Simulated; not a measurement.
NaZnSb:
Space group P4/nmm, origin choice 1 (No. 129); a = 4.4710 Å, b = 4.4710 Å, c = 7.5002 Å, α = 90.00°, β = 90.00°, γ = 90.00°

| atom | site | symmetry | x | y | z |
|---|---|---|---|---|---|
| Zn | 2b | -4m2 | 0.5000 | 0.5000 | 0.5000 |
| Na | 2c | 4mm | 0.5000 | 0.0000 | 0.1574 |
| Sb | 2c | 4mm | 0.0000 | 0.5000 | 0.2769 |

Relaxed at zero pressure with PBE (plane waves, PAW).

### Question
The volume is raised by 3 % and shape and atoms relax at that volume. What pressure results, and how do the axes share the change?

### Answer
-0.8 GPa; a 0.9 %, b 0.9 %, c 1.2 %; the energy rises by 2 meV/atom.

### Question
Give the new structure.

### Answer

Space group P4/nmm, origin choice 1 (No. 129); a = 4.512 Å, b = 4.512 Å, c = 7.587 Å, α = 90.00°, β = 90.00°, γ = 90.00°

| atom | site | symmetry | x | y | z |
|---|---|---|---|---|---|
| Zn | 2b | -4m2 | 0.5000 | 0.5000 | 0.5000 |
| Na | 2c | 4mm | 0.5000 | 0.0000 | 0.1576 |
| Sb | 2c | 4mm | 0.0000 | 0.5000 | 0.2798 |

The phase is kept; no other phase was compared at this pressure.

The workflow started from an entry of the Crystallography Open Database (COD). Whether it is the stable phase at ambient conditions was not checked. The PBE relaxation kept the symmetry of its start; its stability against distortions is not shown here. Scalar-relativistic: spin–orbit coupling is off unless named, which matters more the heavier the elements.

Potentials: the later of the program's two PAW sets.
